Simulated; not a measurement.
AlN (rock salt, space group No. 225) at seven volumes, the unnamed program at the PBE level (PAW), scaled uniformly. One row is withheld.

```
V (Å³/atom)  P (GPa)  gap on the k-mesh (eV)
-----------  -------  ----------------------
7.672          28.63                    5.15
7.925              ?                       ?
8.178           8.15                    4.73
8.431           0.00                    4.44
8.684          -7.02                    4.16
8.937         -13.05                    3.90
9.190         -18.23                    3.65
```

Fit the shown pressures and predict the withheld one.

P = (3/2)B₀(x^(7/2) − x^(5/2))[1 + (3/4)(B′ − 4)(x − 1)] with x = (V₀/V)^(2/3). Least squares on the six rows gives V₀ = 8.431 Å³/atom, B₀ = 251 GPa, B′ = 4.00. At V = 7.925, x = 1.0421 and P = 17.58 GPa. The run itself gave 17.62 GPa.

Do the same for the gap.

A parabola in y = ln(V/V₀) gives E_g = 4.44 + (-8.5)y + (-10)y² eV; at y = -0.0619 that is 4.93 eV. The run gave 5.04 eV, so one smooth curve does not hold; the edges may move to other bands or points.

Space group Fm-3m (rock salt). This is a known high-pressure phase of the composition, computed here without temperature at the pressures in the table. The cell at 8.431 Å³/atom was relaxed with PBE under the symmetry of its start, and the others are scaled from it; whether a distortion lowers the energy is not shown.

Potentials: the later of the program's two PAW sets.
